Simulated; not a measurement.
Starting cell, MgCl2 (CdI2 type):

```yaml
crystal:
  lattice:
    - [3.56521, 0.00000, 0.00000]
    - [-1.78260, 3.08756, 0.00000]
    - [0.00000, 0.00000, 11.37844]
  atoms:
    - { symbol: Mg, position: [0.00000, 0.00000, 0.00000] }
    - { symbol: Mg, position: [0.00000, 0.00000, 0.50000] }
    - { symbol: Cl, position: [0.33333, 0.66667, 0.11970] }
    - { symbol: Cl, position: [0.33333, 0.66667, 0.61970] }
    - { symbol: Cl, position: [0.66667, 0.33333, 0.38030] }
    - { symbol: Cl, position: [0.66667, 0.33333, 0.88030] }
```

A phonon eigenvector at A = (0.0, 0.0, 0.5) is frozen into this cell: atom i moves by Q times the vector below, so Q is the largest atomic displacement, in Å. The cell is held. (q is in reciprocal vectors of the primitive cell; the cell shown is doubled to hold the pattern.)

```csv
atom,x,y,z
Cl3,0.000,0.000,-1.000
Cl4,0.000,0.000,1.000
Cl5,0.000,0.000,-1.000
Cl6,0.000,0.000,1.000
```

Atoms not listed stay in place.

These are LDA (plane waves to 420 eV, PAW, scalar-relativistic) values and carry that method's errors. k mesh 11×11×3 (Γ-centred), Fermi-Dirac smearing 0.05 eV. E stands for the smeared free energy. MgCl2 was relaxed with its symmetry unable to fall. The zero of ΔE is the undisplaced structure.

```csv
Q (Å),ΔE (meV/cell)
-0.1000,144.8
-0.0833,100.5
-0.0667,64.3
-0.0500,withheld
-0.0333,16.1
-0.0167,4.0
0.0000,0.0
0.0167,4.0
0.0333,16.1
0.0500,withheld
0.0667,64.3
0.0833,100.5
0.1000,144.8
```

Q: Fit an even polynomial form (powers 2, 4) to the given rows and predict ΔE at Q = -0.0500.

A: Least squares on the 11 given rows: ΔE = (14460)·Q² + (2162)·Q⁴, in meV/cell with Q in Å; root-mean-square residual 0.05 meV/cell. At -0.0500 the fit gives 36.2 meV/cell; the calculation gives 36.2 meV/cell, the same to the digits shown. The quadratic term alone would give 36.2 meV/cell.

(For displaced atoms, the force is minus the slope of the energy, and its curvature is a force constant, which sets phonon frequencies.)
